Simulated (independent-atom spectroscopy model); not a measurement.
Monte Carlo simulation with 6000 electron tracks, free-atom Dirac elastic cross sections and the Joy-Luo stopping power; no straggling, secondaries or channelling. Densities come from database cells, mostly DFT-relaxed, and some compounds are hypothetical. Beam energy 20 keV, normal incidence.

Q: Which material comes closest to a target of 770 for depth holding 99 % of tracks (nm)?
A. Ba₄MgSi₂N₆ (5.026 g/cm³)
B. MgTiNb₂Pb₄O₁₂ (7.779 g/cm³)
C. Li₆ZnO₄ (2.937 g/cm³)
D. Tl₂Pd₉Pb (12.694 g/cm³)
E. La₃SbO₃ (6.317 g/cm³)

A: D. The values are Tl₂Pd₉Pb 750; MgTiNb₂Pb₄O₁₂ 1200; La₃SbO₃ 1500; Ba₄MgSi₂N₆ 1900; Li₆ZnO₄ 3000.

Run times: 5 timed runs behind this (inputs of 12 to 26 atoms) took 0.93 to 2.2 s of wall time each (median 1.6 s), on one thread of Intel Xeon at 2.6 GHz (Ice Lake). The hosts were shared, so the times are rough.
